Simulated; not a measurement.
## Does relaxation matter for the field gradients of MgO with Sr replacing Mg?

Start: a supercell of MgO (rock salt type, Fm-3m) built from a measured structure from the Crystallography Open Database (COD) (the entry's cell lengths or inner coordinates differ somewhat from later room-temperature determinations), with all atoms left at the host's positions.

Space group Fm-3m (No. 225); a = 12.6510 Å.

```
site  Wyckoff  site symmetry       x       y       z
  Sr       4a           m-3m  0.0000  0.0000  0.0000
 Mg2      48h           m.m2  0.1667  0.1667  0.0000
 Mg5      32f            .3m  0.3333  0.1667  0.1667
Mg15      24e           4m.m  0.5000  0.5000  0.3333
 O28      32f            .3m  0.1667  0.1667  0.1667
 O30      24e           4m.m  0.5000  0.5000  0.1667
 O32      48i           m.m2  0.5000  0.3333  0.3333
 O41       4b           m-3m  0.5000  0.5000  0.5000
```

One atom of each set is listed; the run and its k-mesh use a cell of 54 atoms with edges of 8.95, 8.95, 8.95 Å.

Computed with an electronic-structure code: DFT, PBE, plane waves and PAW, scalar-relativistic, 420 eV cutoff, Γ-centred 3×3×3 k-points, Fermi–Dirac smearing 0.01 eV.

The largest force at the start is 4.4 eV/Å. Relaxing the ions at fixed cell moves them by 0.170 Å at most (atom 30, O) and 0.061 Å rms.

| site | moved (Å) | first shell before | first shell after | V_zz before (10²¹ V/m²) | η before |
| --- | --- | --- | --- | --- | --- |
| Sr | 0.000 | 6 O at 2.11 Å | 6 O at 2.28 Å | 0.00 | – |
| Mg2 | 0.043 | 6 O at 2.11 Å | 6 O at 2.08–2.14 Å | -0.072 | 0.61 |
| Mg15 | 0.027 | 6 O at 2.11 Å | 6 O at 1.97–2.11 Å | -0.26 | 0.00 |
| O28 | 0.001 | 6 Mg at 2.11 Å | 6 Mg at 2.11 Å | 0.18 | 0.00 |
| O30 | 0.170 | 5 Mg at 2.11 Å, 1 Sr at 2.11 Å | 5 Mg at 1.97–2.14 Å, 1 Sr at 2.28 Å | -4.37 | 0.00 |
| O32 | 0.001 | 6 Mg at 2.11 Å | 6 Mg at 2.08–2.11 Å | -0.094 | 0.51 |

Task: How do the gradients change?

Result: 

```csv
site,V_zz after,η after,change of V_zz
Sr,0.00,–,0.00
Mg2,-0.38,0.94,-0.31
Mg15,-1.23,0.00,-0.97
O28,0.21,0.00,+0.03
O30,-3.87,0.00,+0.50
O32,-1.14,0.19,-1.04
```

The largest change of V_zz is on O32, from -0.094 to -1.14. Small gradients that grow severalfold: Mg15 (-0.26 to -1.23). In per cent, |V_zz| changes by -11 on O (all sites that start above 0.5). Other sites with |V_zz| of 0.02 or less aren't listed.

The defect repeats with the cell of 54 atoms, so it feels its images: sites between two images don't show the values beside a lone defect, and zeros or small values of η there can come from the images' arrangement. Without spin–orbit coupling (the program notes it for Sr) the gradients can shift by some per cent, and by up to a factor of two, as the program warns.
Before: The cell keeps the host's lattice, where the PBE pressure is 11 GPa. The neighbours have not yet relaxed around the defect (largest force 4.4 eV/Å), so the values at and beside it are those of a strained start, not of the defect in a real crystal.
After: The relaxation keeps the site symmetry m-3m of the start, so the impurity can't leave its site; a start off the site could end lower. The cell keeps the host's lattice, where the PBE pressure is 10 GPa.

Cost: of two timed runs behind this (inputs of 54 atoms), the shorter took 77 s of wall time and the longer 3 min, on one thread of Arm Neoverse V2. Launch command: `dft run input.yaml --threads 1 --pin off --max-ram 3072MiB --backend cpu --events-out ev --progress --plain --runs-dir out`. The machines were shared with other jobs. The program was a development build.
